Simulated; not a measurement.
Relaxed Ca3AsN (anti-perovskite):

```
Ca3AsN
1.0
    4.73856     0.00000     0.00000
    0.00000     4.73856     0.00000
    0.00000     0.00000     4.73856
Ca As N
3 1 1
Direct
  0.50000   0.50000   0.00000
  0.00000   0.50000   0.50000
  0.50000   0.00000   0.50000
  0.00000   0.00000   0.00000
  0.50000   0.50000   0.50000
```

Two-dimensional scan of atom 4 (As, nearest neighbour Ca at 3.351 Å; its periodic images, 4.7 Å or more away, move with it): u runs along (1.000, 0.000, 0.000), v along (0.000, 0.000, 1.000) (Cartesian). Cell and other atoms are fixed.

The numbers are results of r2SCAN (plane waves to 500 eV, PAW, scalar-relativistic), not measurements. k mesh 6×6×6 (Γ-centred), Fermi-Dirac smearing 0.05 eV. E stands for the smeared free energy. Points where atoms come too close for the PAW data are left out (x in tables, blank in figures). Ca3AsN was relaxed with its symmetry unable to fall. This structure of Ca3AsN comes from the Materials Project and wasn't matched to a measured cell, so whether it has been observed is unchecked. The zero of ΔE is the undisplaced structure. Axes are in Å.

Question: Give the computed ΔE (meV/cell) at all points of the grid u = -1.110, -0.740, -0.370, 0.000, 0.370, 0.740, 1.110 by v = -1.110, -0.740, -0.370, 0.000, 0.370, 0.740, 1.110.

Answer: ΔE (meV/cell), with u across and v down:

```
v \ u   -1.110  -0.740  -0.370  0.000  0.370  0.740  1.110
------  ------  ------  ------  -----  -----  -----  -----
-1.110       x       x    2444   1797   2444      x      x
-0.740       x    2281    1045    699   1045   2281      x
-0.370    2444    1045     351    154    351   1045   2444
0.000     1797     699     154      0    154    699   1797
0.370     2444    1045     351    154    351   1045   2444
0.740        x    2281    1045    699   1045   2281      x
1.110        x       x    2444   1797   2444      x      x
```

(A displaced cell: forces are minus the slopes of the energy, force constants its curvatures, and phonons follow from these.)
